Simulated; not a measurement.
TaAgO₃ (space group R-3c)

```yaml
crystal:
  lattice:
    - [2.70645, 1.56257, 4.57259]
    - [-2.70645, 1.56257, 4.57259]
    - [0.00000, -3.12514, 4.57259]
  atoms:
    - { symbol: Ta, position: [0.50000, 0.50000, 0.50000] }
    - { symbol: Ta, position: [0.00000, 0.00000, 0.00000] }
    - { symbol: O, position: [0.32457, 0.17543, 0.75000] }
    - { symbol: O, position: [0.75000, 0.32457, 0.17543] }
    - { symbol: O, position: [0.17543, 0.75000, 0.32457] }
    - { symbol: O, position: [0.25000, 0.67543, 0.82457] }
    - { symbol: O, position: [0.67543, 0.82457, 0.25000] }
    - { symbol: O, position: [0.82457, 0.25000, 0.67543] }
    - { symbol: Ag, position: [0.75000, 0.75000, 0.75000] }
    - { symbol: Ag, position: [0.25000, 0.25000, 0.25000] }
```

A phonon eigenvector at Γ is frozen into this cell: atom i moves by Q times the vector below, so Q is the largest atomic displacement, in Å. The cell is held. It is one choice among 2 degenerate patterns.

```
atom       x       y       z
----  ------  ------  ------
Ta1    0.093  -0.371   0.000
Ta2    0.093   0.371   0.000
O3     1.000   0.000   0.000
O4     0.045  -0.551  -0.792
O5     0.045   0.551   0.792
O6     0.045  -0.551  -0.792
O7     1.000   0.000   0.000
O8     0.045   0.551   0.792
Ag9   -0.318   0.000   0.000
Ag10  -0.318   0.000   0.000
```

Calculation: LDA (plane waves to 420 eV, PAW, scalar-relativistic). k mesh 8×8×8 (Γ-centred), Fermi-Dirac smearing 0.05 eV. E stands for the smeared free energy. Spin-orbit coupling is left out, though Ta is heavy. TaAgO3 is run without spin polarisation. TaAgO3 was relaxed with its symmetry unable to fall. The relaxation of TaAgO3 began in R3c and ended in this group. The zero of ΔE is the undisplaced structure.

| Q (Å) | ΔE (meV/cell) |
|---|---|
| -0.1000 | 128.0 |
| -0.0833 | 87.9 |
| -0.0667 | withheld |
| -0.0500 | 31.1 |
| -0.0333 | 13.8 |
| -0.0167 | 3.4 |
| 0.0000 | 0.0 |
| 0.0167 | 3.4 |
| 0.0333 | 13.8 |
| 0.0500 | 31.1 |
| 0.0667 | withheld |
| 0.0833 | 87.9 |
| 0.1000 | 128.0 |

Q: Fit an even polynomial form (powers 2, 4) to the given rows and predict ΔE at Q = -0.0667.

A: Least squares on the 11 given rows: ΔE = (12350)·Q² + (45160)·Q⁴, in meV/cell with Q in Å; root-mean-square residual 0.04 meV/cell. At -0.0667 the fit gives 55.8 meV/cell; the calculation gives 55.8 meV/cell, the same to the digits shown. The quadratic term alone would give 54.9 meV/cell.

(A displaced cell: forces are minus the slopes of the energy, force constants its curvatures, and phonons follow from these.)
